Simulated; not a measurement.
With PBEsol (plane waves, PAW), ZnS in the hexagonal phase (P6_3mc; Pearson symbol hP16) relaxes to a = 3.786 Å, c = 24.761 Å. Zn on 2a has 4 nearest neighbours from 2.32 Å (tetrahedral); Zn on 2b has 4 nearest neighbours from 2.32 Å (tetrahedral); Zn on 2b has 4 nearest neighbours from 2.32 Å (tetrahedral); Zn on 2b has 4 nearest neighbours from 2.32 Å (tetrahedral). Its formation energy from the elements is -0.82 eV/atom, with no fitted shifts.

The Kohn–Sham gap is 2.10 eV (direct). The valence maximum lies at Γ and the conduction minimum at Γ. The screened hybrid HSE06 puts the gap at 3.48 eV. The electron mass is 0.17 mₑ (isotropic).

The bulk modulus is 78.8 GPa. The relaxed-ion elastic constants in GPa are C11 = 128, C12 = 60.8, C13 = 46.6, C33 = 145, C44 = 29.8. The elastic constants imply a Debye temperature near 356 K.

The workflow started from an entry of the Crystallography Open Database (COD). Its sites differ from those of the usual phase in this space group: another stacking or structure type. Symmetry was held in the PBEsol relaxation; its stability against distortions is not shown here. The references are the lowest solids computed at this level, not always the standard phases.

Potentials: the later of the program's two PAW sets.
